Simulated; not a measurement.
FGe:
```
FGe
1.0
    4.28452     0.00000     0.00000
   -2.14226     3.71050     0.00000
    0.00000     0.00000    35.00000
Ge F
2 2
Direct
  0.33333   0.66667   0.49164
  0.66667   0.33333   0.50836
  0.33333   0.66667   0.44103
  0.66667   0.33333   0.55897
```
Free-standing layer in the xy plane with vacuum along z and no interaction between images.

Relaxed with PBE. Special points in fractions of this cell's reciprocal vectors: Γ (0.000, 0.000, 0.000); M (0.500, 0.000, 0.000); K (0.333, 0.333, 0.000).

Q: List the band energies nearest the Fermi level at these points for plane-wave PAW PBE.

A: In eV from the Fermi level; about four levels below and three above (degenerate sets whole), none deeper than 8.9 eV; points with the same levels are listed once.

| k | below | above |
|---|---|---|
| Γ | -3.83 -3.83 -0.23 -0.01 -0.01 | 2.02 3.94 3.94 |
| M | -3.85 -3.69 -3.31 -1.03 | 1.51 3.74 4.92 |
| K | -3.93 -3.49 -3.49 -1.98 | 4.51 4.51 5.36 5.36 |

Space group P-3m1 (capped honeycomb (chair)-type). The layer was typed in or built on a layer type; whether it exists free-standing was not checked. The PBE relaxation kept the symmetry of its start; whether a distortion lowers the energy is not shown. The pair at -0.01 eV at Γ is where the valence and conduction bands touch: symmetry keeps the two levels degenerate, and only one of them counts as filled. Spin–orbit coupling, left out here, would split them.

Potentials: the later of the program's two PAW sets.
